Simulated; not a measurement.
**Pa, a database entry at a rescaled volume**

```
Pa
1.0
    -1.97365    1.97365    1.62501
     1.97365   -1.97365    1.62501
     1.97365    1.97365   -1.62501
Pa
1
Direct
  0.00000 0.00000 0.00000
```

Level: r2SCAN, no spin polarisation; 500 eV; 13×13×13 Γ-centred mesh; fermi-dirac occupations (width 0.1 eV); the program, fixed geometry.

Stress: The pressure is -3.0 GPa (compression positive), so with the atoms held at these fractions the cell would first shrink. The principal stresses -5.3, -1.9, -1.9 GPa differ, so its shape would change too.
At the Fermi level: It is a metal, with about 2.2 states/eV a cell as the mean within 0.25 eV of the Fermi level, mostly Pa f (67 %) and Pa d (26 %).
Contacts: Pa–Pa at 3.23 Å: least valence density 0.23 e/Å³ and ELF 0.13 there. Both are smooth PAW fields, read partly inside the augmentation spheres.

Origin: a database entry at a rescaled volume. Caveats: many states at the Fermi level without spin polarisation, so a magnetic state may lie lower.

Time and hardware: the run behind this took 19 s (wall time) on one thread (processor not recorded). The program was a development build.
